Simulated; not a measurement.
Here is the system:

Na4IrO4:
```cif
data_Ir2Na8O8
_chemical_formula_sum 'Na8 Ir2 O8'
_space_group_name_H-M_alt 'P 1'
_space_group_IT_number 1
_cell_length_a 7.12221
_cell_length_b 7.12221
_cell_length_c 4.71195
_cell_angle_alpha 90.000
_cell_angle_beta 90.000
_cell_angle_gamma 90.000
loop_
_space_group_symop_operation_xyz
  'x, y, z'
loop_
_atom_site_label
_atom_site_type_symbol
_atom_site_fract_x
_atom_site_fract_y
_atom_site_fract_z
_atom_site_occupancy
Na1 Na 0.80223 0.40805 0.00000 1
Na2 Na 0.69777 0.09195 0.50000 1
Na3 Na 0.59195 0.80223 0.00000 1
Na4 Na 0.90805 0.69777 0.50000 1
Ir1 Ir 0.00000 0.00000 0.00000 1
O1 O 0.91607 0.74506 0.00000 1
O2 O 0.58393 0.75494 0.50000 1
O3 O 0.25494 0.91607 0.00000 1
O4 O 0.24506 0.58393 0.50000 1
Na5 Na 0.30223 0.90805 0.50000 1
Na6 Na 0.19777 0.59195 0.00000 1
Na7 Na 0.09195 0.30223 0.50000 1
Na8 Na 0.40805 0.19777 0.00000 1
Ir2 Ir 0.50000 0.50000 0.50000 1
O5 O 0.41607 0.24506 0.50000 1
O6 O 0.08393 0.25494 0.00000 1
O7 O 0.75494 0.41607 0.50000 1
O8 O 0.74506 0.08393 0.00000 1
```
The run started spin-polarised and ended in an antiferromagnetic order.

This is the PBEsol-relaxed structure.

Task: All from PBEsol in a plane-wave PAW code, unless another level is named. Estimate the band gap.

Result: 0.39 eV (smallest direct gap 0.41 eV).

Task: What about the conduction-band minimum?

Result: at R (2 equivalent valleys).

Task: Predict the weight of the valence-edge state by species (Voronoi cells).

Result: O 51 %, Ir 44 %, Na 5 %.

Task: And the valence-band maximum?

Result: at A.

Task: Predict the weight of the conduction-edge state by species (Voronoi cells).

Result: Ir 51 %, O 44 %, Na 5 %.

Space group I4/m. The workflow started from a Materials Project entry (that database holds measured and hypothetical structures alike); the Crystallography Open Database copy checked does not list it. Whether it is the stable phase at ambient conditions was not checked. Symmetry was held in the PBEsol relaxation, as lowered by the spin order; its stability against distortions is not shown here. Spin order of the final state: antiferromagnetic, chosen from 5 collinear starts compared on coarse meshes (ties went to the first, and starts can fall back to one state), not a proven ground state. No Hubbard U is applied. Point labels and valley counts follow the cell and symmetry of the run, lower than the named group. Scalar-relativistic: spin–orbit coupling is off unless named, which matters more the heavier the elements.

Potentials: the later of the program's two PAW sets.
